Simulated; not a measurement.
## How far is this HfB5C2 from the hull?

Theory: DFT PBE, scalar-relativistic, plane waves, PAW. All cells share a 420 eV cutoff and Γ-centred k meshes spaced about 0.3 Å⁻¹ or finer (0.25 for metals, 2π included). No spin polarisation.

Formation energies are uncorrected and refer to the elements' standard structures at the same level.

These are static total energies at zero pressure. Spin–orbit coupling, which can matter for Hf, is left out. The reference form of C is held partly by dispersion forces, which this level lacks.

The competitors are the elements and 8 reference phases of this chemical system (from databases or known types: B13C2, B4C, B6C, HfB, HfB12, HfB2, HfB3, HfC), relaxed at the same level; other known phases may be missing.

The candidate was reached from: Bi2CO5 type (Cm).

```xyz
8
Lattice="2.5829 -1.6255 0.0000 2.5829 1.6255 0.0000 -1.6066 0.0000 7.6607" Properties=species:S:1:pos:R:3 pbc="T T T"
Hf    1.2506    0.0000    7.1900
B     4.5950    0.0000    0.9434
B    -0.6185    0.0000    5.3040
B     2.4833   -0.8165    3.7427
B     1.1316    0.0000    1.3630
B     2.4833    0.8165    3.7427
C     1.1871    0.0000    3.0175
C     2.8676    0.0000    5.1983
```

Question: Into what would it decompose?

Answer: Its formation energy is 0.177 eV/atom. The lowest competing mixture at this composition is this:

```csv
phase,space group,source,share of atoms,ΔE_f (eV/atom)
C,-,element,0.1562,-0.0002
B4C,Cm (No. 8),Materials Project,0.4688,-0.100
HfB2,P6/mmm (No. 191),COD,0.3750,-1.008
```

The lowest database cell of C (-0.0002) lies slightly below the reference, hence the non-zero entry.

The mixture lies at -0.425 eV/atom, and the candidate lies 0.60 eV/atom above it. The candidate matches no cell in the subsets of the Crystallography Open Database and the Materials Project at hand. The margin is far too high for a likely synthesis. It holds B–B nets (shortest 1.62 Å).
